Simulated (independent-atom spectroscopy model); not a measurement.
X-ray reflectivity of MgF₂ / InP

Simulated: specular X-ray reflectivity by Parratt recursion with Névot-Croce roughness and Henke factors; no beam divergence or background; θ is the grazing angle of incidence, not 2θ. Photon energy 10000 eV; layers from the top.

```csv
layer,density (g/cm³),thickness (nm),roughness of its top (nm)
MgF₂,2.7,8.6,0.71
InP,4.81,substrate,0.59
```

```tsv
θ (°)	log₁₀ R
0.1	-0.01
0.15	-0.01
0.2	-0.04
0.25	-0.94
0.3	-3.07
0.35	-2.15
0.4	-2.11
0.45	-2.26
0.5	-2.54
0.55	-2.95
0.6	-3.60
0.65	-4.75
0.7	-4.16
0.75	-3.78
0.8	-3.70
0.85	-3.77
0.9	-3.98
0.95	-4.33
1	-4.93
1.05	-6.34
1.1	-5.51
1.15	-5.04
1.2	-4.92
1.25	-4.96
1.3	-5.14
1.35	-5.46
1.4	-6.01
1.45	-7.28
1.5	-6.86
1.55	-6.27
1.6	-6.10
1.65	-6.13
1.7	-6.28
1.75	-6.57
1.8	-7.04
1.85	-7.82
1.9	-7.99
1.95	-7.51
2	-7.34
2.05	-7.35
2.1	-7.48
2.15	-7.74
2.2	-8.12
2.25	-8.62
2.3	-8.90
2.35	-8.74
2.4	-8.63
2.45	-8.64
2.5	-8.77
2.55	-8.99
```

The reflectivity stays below one half from 0.25° on. Away from its ends the grid shows 6 minima deeper than 0.02 in log₁₀ R, and log₁₀ R is -9.0 at 2.55°.
